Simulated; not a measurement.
Given:

Fe3Pt:
```cif
data_Fe3Pt
_chemical_formula_sum 'Pt1 Fe3'
_space_group_name_H-M_alt 'P 1'
_space_group_IT_number 1
_cell_length_a 3.94813
_cell_length_b 3.94813
_cell_length_c 3.35738
_cell_angle_alpha 90.000
_cell_angle_beta 90.000
_cell_angle_gamma 90.000
loop_
_space_group_symop_operation_xyz
  'x, y, z'
loop_
_atom_site_label
_atom_site_type_symbol
_atom_site_fract_x
_atom_site_fract_y
_atom_site_fract_z
_atom_site_occupancy
Pt1 Pt 0.50000 0.50000 0.50000 1
Fe1 Fe 0.00000 0.00000 0.50000 1
Fe2 Fe 0.00000 0.50000 0.00000 1
Fe3 Fe 0.50000 0.00000 0.00000 1
```
The run is spin-polarised.

This is the r²SCAN-relaxed structure.

### Question
All from r²SCAN in a plane-wave PAW code, unless another level is named. Give the Bader charges.

### Answer
Pt -1.27, Fe +0.30 to +0.49 e.

Space group P4/mmm. The workflow started from an entry of the Crystallography Open Database (COD); the relaxed space group is not among those it files for this formula. COD files the formula under space group No. 139, 221, so this cell is another polymorph or a model. Whether it is the stable phase at ambient conditions was not checked. The r²SCAN relaxation kept the symmetry of its start; whether a distortion lowers the energy is not shown. The final state is ferromagnetic, chosen from 4 collinear starts compared on coarse meshes (ties went to the first, and starts can fall back to one state), not a proven ground state. Other orbital occupations within this spin state were not tried. For itinerant 3d metals, meta-GGAs of the SCAN family and hybrids are commonly reported to give too large moments. Scalar-relativistic: spin–orbit coupling is off unless named, which matters more the heavier the elements.

Potentials: the later of the program's two PAW sets.
